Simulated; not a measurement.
## Computed frozen-phonon scan: MoP (WC type, space group P-6m2)

Relaxed MoP (WC type, space group P-6m2):

```yaml
crystal:
  lattice:
    - [3.24080, 0.00000, 0.00000]
    - [-1.62040, 2.80662, 0.00000]
    - [0.00000, 0.00000, 3.19537]
  atoms:
    - { symbol: Mo, position: [0.00000, 0.00000, 0.00000] }
    - { symbol: P, position: [0.66667, 0.33333, 0.50000] }
```

A phonon eigenvector at Γ is frozen into this cell: atom i moves by Q times the vector below, so Q is the largest atomic displacement, in Å. The cell is held. It is one choice among 2 degenerate patterns.

```json
[
 {"atom": "Mo1", "x": "0.000", "y": "0.323", "z": "0.000"},
 {"atom": "P2", "x": "0.000", "y": "-1.000", "z": "0.000"}
]
```

Computed with PBE (plane waves to 420 eV, PAW, scalar-relativistic). k mesh 16×16×15 (Γ-centred), Fermi-Dirac smearing 0.05 eV. The energy includes the smearing's −TS. Compression counts positive. With partly filled bands, energies and forces of such displacements shift with the k mesh and the smearing. MoP is run without spin polarisation. MoP was relaxed with its symmetry unable to fall. The zero of ΔE is the undisplaced structure.

```json
[
 {"Q (Å)": "-0.100", "ΔE (meV/cell)": "126", "P (GPa)": "1.6", "−dE/dQ from forces (eV/Å)": "2.590"},
 {"Q (Å)": "-0.083", "ΔE (meV/cell)": "87", "P (GPa)": "1.1", "−dE/dQ from forces (eV/Å)": "2.129"},
 {"Q (Å)": "-0.067", "ΔE (meV/cell)": "55", "P (GPa)": "0.7", "−dE/dQ from forces (eV/Å)": "1.679"},
 {"Q (Å)": "-0.050", "ΔE (meV/cell)": "31", "P (GPa)": "0.4", "−dE/dQ from forces (eV/Å)": "1.240"},
 {"Q (Å)": "-0.033", "ΔE (meV/cell)": "13", "P (GPa)": "0.2", "−dE/dQ from forces (eV/Å)": "0.814"},
 {"Q (Å)": "-0.017", "ΔE (meV/cell)": "3", "P (GPa)": "0.0", "−dE/dQ from forces (eV/Å)": "0.401"},
 {"Q (Å)": "0.000", "ΔE (meV/cell)": "0", "P (GPa)": "0.0", "−dE/dQ from forces (eV/Å)": "0.000"},
 {"Q (Å)": "0.017", "ΔE (meV/cell)": "3", "P (GPa)": "0.0", "−dE/dQ from forces (eV/Å)": "-0.389"},
 {"Q (Å)": "0.033", "ΔE (meV/cell)": "13", "P (GPa)": "0.2", "−dE/dQ from forces (eV/Å)": "-0.767"},
 {"Q (Å)": "0.050", "ΔE (meV/cell)": "29", "P (GPa)": "0.4", "−dE/dQ from forces (eV/Å)": "-1.136"},
 {"Q (Å)": "0.067", "ΔE (meV/cell)": "51", "P (GPa)": "0.6", "−dE/dQ from forces (eV/Å)": "-1.495"},
 {"Q (Å)": "0.083", "ΔE (meV/cell)": "79", "P (GPa)": "1.0", "−dE/dQ from forces (eV/Å)": "-1.842"},
 {"Q (Å)": "0.100", "ΔE (meV/cell)": "112", "P (GPa)": "1.4", "−dE/dQ from forces (eV/Å)": "-2.176"}
]
```

Read from the data:

```
Quantity                                                                                                             Result
-----------------------------------------------------------  --------------------------------------------------------------
Energy at Q = 0.100 Å                                                                                          112 meV/cell
Space group of the distorted cell                                                         Amm2 (No. 38), lowered from P-6m2
Symmetry of the curve                                                   not even: the negative side lies higher at ±0.100 Å
Shape of the curve                                           a single well with its minimum at or next to zero displacement
Harmonic wavenumber from the curvature (finite differences)                                                        397 cm⁻¹
Wavenumber by perturbation theory (DFPT, on another k mesh)                                                        397 cm⁻¹
```

The 13 points together took very roughly 120 core-seconds.

(A displaced cell: forces are minus the slopes of the energy, force constants its curvatures, and phonons follow from these.)
